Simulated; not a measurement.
Consider the following.

CsPbBr₃:
```xyz
5
Lattice="5.9341 0.0000 0.0000 0.0000 5.9341 0.0000 0.0000 0.0000 5.9341" Properties=species:S:1:pos:R:3 pbc="T T T"
Cs     0.0000     0.0000     0.0000
Pb     2.9670     2.9670     2.9670
Br     0.0000     2.9670     2.9670
Br     2.9670     2.9670     0.0000
Br     2.9670     0.0000     2.9670
```

This is the r²SCAN-relaxed structure.

Task: All from plane-wave PAW r²SCAN, unless another level is named. Predict the Bader charges.

Result: Cs +0.90, Pb +1.19, Br -0.70 e.

Space group Pm-3m (cubic perovskite). This is a known high-temperature phase of the composition, computed here at zero pressure and temperature. Symmetry was held in the r²SCAN relaxation; its stability against distortions is not shown here. Spin–orbit coupling is left out wherever it is not named.

Potentials: the later of the program's two PAW sets.
